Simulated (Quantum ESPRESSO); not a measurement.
pw.x input (Quantum ESPRESSO 7.5; PBE, PseudoDojo standard norm-conserving files, scalar-relativistic):

```
&CONTROL
  calculation = 'scf'
  pseudo_dir = './pseudo'
  outdir = './out'
  tprnfor = .true.
  tstress = .true.
/
&SYSTEM
  ibrav = 0
  nat = 4
  ntyp = 3
  ecutwfc = 86.0
  ecutrho = 344.0
  occupations = 'smearing'
  smearing = 'fd'
  degauss = 0.002
  nbnd = 25
/
&ELECTRONS
  conv_thr = 4e-10
/
ATOMIC_SPECIES
Mg 24.3050 Mg.upf
S 32.0600 S.upf
Se 78.9710 Se.upf
CELL_PARAMETERS angstrom
  4.098363729000   0.000000000000   0.000000000000
  0.000000000000   4.098363729000   0.000000000000
  0.000000000000   0.000000000000   5.787043440000
ATOMIC_POSITIONS crystal
Mg   0.500000000000   0.000000000000   0.736956909900
Mg   0.000000000000   0.500000000000   0.263043090100
S   0.000000000000   0.000000000000   0.500000000000
Se   0.500000000000   0.500000000000   0.000000000000
K_POINTS automatic
6 6 6 0 0 0
```

End of the output:

```

[...]
     the Fermi energy is     5.2910 ev
!    total energy              =    -502.45440817 Ry
     estimated scf accuracy    <          1.2E-11 Ry
     smearing contrib. (-TS)   =       0.00000000 Ry
     internal energy E=F+TS    =    -502.45440817 Ry
     The total energy is F=E-TS. E is the sum of the following terms:
     one-electron contribution =    -370.06001743 Ry
     hartree contribution      =     183.95315794 Ry
     xc contribution           =     -86.60997634 Ry
     ewald contribution        =    -229.73757234 Ry
     convergence has been achieved in  10 iterations
     Forces acting on atoms (cartesian axes, Ry/au):
     atom    1 type  1   force =     0.00000000    0.00000000   -0.00071049
     atom    2 type  1   force =     0.00000000    0.00000000    0.00071049
     atom    3 type  2   force =     0.00000000    0.00000000    0.00000000
     atom    4 type  3   force =     0.00000000    0.00000000    0.00000000
     Total force =     0.001005     Total SCF correction =     0.000003
     Computing stress (Cartesian axis) and pressure
          total   stress  (Ry/bohr**3)                   (kbar)     P=       14.44
   0.00009833   0.00000000   0.00000000           14.46        0.00        0.00
   0.00000000   0.00009833   0.00000000            0.00       14.46        0.00
   0.00000000   0.00000000   0.00009781            0.00        0.00       14.39
```
In a gapped system the printed Fermi energy is only some level inside the gap.

Spin-orbit coupling is not included.

Geometry relaxed with PBEsol.
